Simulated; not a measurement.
The cell whose phonons are given is a generated cell of Pb: the first start was made by placing the elements on the sites of a structure type, and the end was not matched to a known phase here, so it may be hypothetical. Known forms of Pb include space group No. 225.

Phonons of a relaxed structure of Pb by density-functional perturbation theory (low response-accuracy setting, no LO–TO term) at Γ and zone-boundary points with q components 0 or ½ of the primitive reciprocal vectors. All values below come from PBEsol (plane waves to 420 eV, PAW, scalar-relativistic). Γ-centred k-mesh 16×16×16, Fermi–Dirac smearing 0.05 eV. The values are rounded to 5 cm⁻¹; in metals and narrow-gap cells they move by 10 % and more with mesh and smearing.

```
Pb
1.0
    2.31450     1.33628     1.73524
   -2.31450     1.33628     1.73524
    0.00000    -2.67255     1.73524
Pb
1
Direct
  0.50000   0.50000   0.50000
```

Space group R-3m (No. 166).

| q | wavenumbers (cm⁻¹; i marks imaginary) |
|---|---|
| Γ | 0 (×3) |
| L (½, 0, 0) | 25i, 20i, 95 |
| F (½, ½, 0) | 40i, 90 (×2) |
| T (½, ½, ½) | 80, 90 (×2) |

Q: What do these wavenumbers say about the structure?

A: Weak imaginary modes at L (½, 0, 0) (25i cm⁻¹), F (½, ½, 0) (40i cm⁻¹); taken at face value, the cell is a saddle point and not a minimum. Modes this soft can change with k-mesh, smearing and spin–orbit coupling (left out here), and no distorted structure was relaxed to confirm them.

No spin polarisation in the result.
